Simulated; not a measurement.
According to PBEsol (plane waves, PAW), SiMo2N in the hexagonal phase (P6_3/mmc; Si on 2d, Mo on 4f, N on 2a) relaxes to a = 2.958 Å, c = 12.877 Å. N has 6 nearest neighbours from 2.13 Å (octahedral). Against the elements it lies at -25 kJ/mol-atom, with no fitted shifts.

Electronic character: metallic (no gap). The magnetic state found is non-magnetic (starting moments vanished).

The start of the workflow was typed in or built on a structure type; neither database checked (COD, Materials Project) lists it. Whether it is the stable phase at ambient conditions was not checked. The cell was relaxed with PBEsol under the symmetry of its start; its stability against distortions is not shown here. The workflow began spin-polarised and lost its moments. The references are the lowest solids computed at this level, not always the standard phases (solids in place of the gases). Spin–orbit coupling is left out wherever it is not named.

Potentials: the earlier of the program's two PAW sets. The files were generated under PBE; for other functionals the program regenerates the frozen cores, and for LDA and PBEsol the local potential too.
